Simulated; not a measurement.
SnSe (rock salt, Fm-3m) under volume change, DFT-PBE with PAW potentials, scaled uniformly.

| V (Å³/atom) | E − E(relaxed) (meV/atom) | P (GPa) |
|---|---|---|
| 25.272 | 42.8 | 5.79 |
| 26.105 | 18.6 | 3.61 |
| 26.939 | 4.8 | 1.74 |
| 27.772 | 0.0 | 0.14 |
| 28.605 | 2.9 | -1.22 |
| 29.438 | 12.3 | -2.38 |
| 30.271 | 27.4 | -3.38 |

What does a third-order Birch–Murnaghan fit give for V₀, B₀ and B′?

V₀ = 27.85 Å³/atom, B₀ = 48.4 GPa, B′ = 4.2.

The cell is a constructed one: a structure type filled with these elements; the Crystallography Open Database files this formula in space group No. 225, but the cells were not matched. It is not the phase usual at ambient conditions (space group No. 62). The cell was relaxed with PBE under the symmetry of its start; whether a distortion lowers the energy is not shown. Scalar-relativistic: spin–orbit coupling is off unless named, which matters more the heavier the elements.

Potentials: the later of the program's two PAW sets.
